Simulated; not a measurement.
Na$_{2}$O:
```cif
data_Na8O4
_chemical_formula_sum 'Na8 O4'
_space_group_name_H-M_alt 'Fm-3m'
_space_group_IT_number 225
_space_group_name_Hall '-F 4 2 3'
_cell_length_a 5.52260
_cell_length_b 5.52260
_cell_length_c 5.52260
_cell_angle_alpha 90.000
_cell_angle_beta 90.000
_cell_angle_gamma 90.000
loop_
_atom_site_label
_atom_site_type_symbol
_atom_site_symmetry_multiplicity
_atom_site_Wyckoff_symbol
_atom_site_fract_x
_atom_site_fract_y
_atom_site_fract_z
_atom_site_occupancy
Na1 Na 8 c 0.25000 0.25000 0.25000 1
O1 O 4 a 0.00000 0.00000 0.00000 1
```
(The calculation used a cell of 3 atoms; values per cell refer to that cell.)

Relaxed with PBEsol.

Problem. Give the optical modes at the zone centre with their infrared activity from DFPT, DFT-PBEsol with PAW potentials.

Solution. Transverse frequencies, without the LO–TO term; a row sums one degenerate level.

```
ω (cm⁻¹)  degeneracy  IR ((D/Å)²/amu)     activity  symmetry
--------  ----------  ---------------  -----------  --------
239                3             0.00  IR-inactive       T2g
279                3            19.03           IR       T1u
```

Problem. How high does the top mode go among those that the LO–TO term moves?

Solution. 421 cm⁻¹ for q along x.

The PBEsol relaxation kept the symmetry of its start; of distortions, only those at the zone centre were tested.

Potentials: the later of the program's two PAW sets.
